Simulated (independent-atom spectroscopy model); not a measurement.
Simulated survey. Each area is atoms × Dirac-Hartree-Slater cross section × dipole angular factor (unpolarised light) × TPP-2M mean free path, with flat transmission and tabulated elemental binding energies, so there are no chemical shifts. The TPP-2M gap parameter is set to 0, which shortens the paths if the solid is an insulator. At this photon energy non-dipole terms are ignored and TPP-2M is extrapolated. Listed are full shells bound by more than 14 eV, with kinetic energy above 150 eV and area above 1 % of the strongest (a doublet is listed only if both partners pass the cuts on binding and kinetic energy, and then whole if its stronger partner passes 1 %); Auger lines and the 2s levels of N, O and F are left out, and shallow levels are bands in real solids. Conditions: photon energy 9251.7 eV, 90° between source and analyser; density 6.554 g/cm³.

Task: Which composition gives this spectrum?

```tsv
binding energy (eV)	relative intensity
23.8	2.8
26.9	2.3
36.8	3.2
38.9	1.1
45.3	2.0
75.6	2.4
92.6	6.5
119.0	3.9
157.0	2.3
159.3	3.9
162.3	1.9
243.5	10.3
255.9	8.1
270.0	4.9
280.3	2.8
358.7	7.6
378.6	4.6
423.6	21.1
440.1	20.7
464.0	16.5
490.4	12.3
532.0	12.1
594.1	12.3
678.8	32.1
805.2	18.2
939.0	15.8
1809.0	45.3
1872.0	34.8
1940.0	28.5
2007.0	15.9
2216.0	37.0
2281.0	77.6
2575.0	42.8
2580.0	79.9
2688.0	62.0
2820.0	36.7
3177.0	100.0
3608.4	45.3
3696.0	51.1
3999.0	37.8
```

In this model the signal per atom, relative to the largest, is 1.00 for the peak at 3177.0, 0.776 for the peak at 2281.0, 0.370 for the peak at 2216.0, 0.453 for the peak at 3608.4, 0.0201 for the peak at 532.0.

A. KSrBiWO₆
B. K₂SrBiW₂O₈
C. K₂Sr₂Bi₃WO₁₂
D. K₂SrBi₂WO₄

Result: A. Assignments: 23.8 Bi 5d5/2, 26.9 Bi 5d3/2, 36.8 W 5p3/2, 38.9 Sr 4s, 45.3 W 5p1/2, 75.6 W 5s, 92.6 Bi 5p3/2, 119.0 Bi 5p1/2, 157.0 Bi 4f7/2, 159.3 Bi 5s, 162.3 Bi 4f5/2, 243.5 W 4d5/2, 255.9 W 4d3/2, 270.0 Sr 3p3/2, 280.3 Sr 3p1/2, 358.7 Sr 3s, 378.6 K 2s, 423.6 W 4p3/2, 440.1 Bi 4d5/2, 464.0 Bi 4d3/2, 490.4 W 4p1/2, 532.0 O 1s, 594.1 W 4s, 678.8 Bi 4p3/2, 805.2 Bi 4p1/2, 939.0 Bi 4s, 1809.0 W 3d5/2, 1872.0 W 3d3/2, 1940.0 Sr 2p3/2, 2007.0 Sr 2p1/2, 2216.0 Sr 2s, 2281.0 W 3p3/2, 2575.0 W 3p1/2, 2580.0 Bi 3d5/2, 2688.0 Bi 3d3/2, 2820.0 W 3s, 3177.0 Bi 3p3/2, 3608.4 K 1s, 3696.0 Bi 3p1/2, 3999.0 Bi 3s. Intensity over signal per atom gives Bi 100.0/1.00 ≈ 100, W 77.6/0.776 ≈ 100, Sr 37.0/0.370 ≈ 100, K 45.3/0.453 ≈ 100, O 12.1/0.0201 ≈ 600, in the ratio 1 : 1 : 1 : 1 : 6.
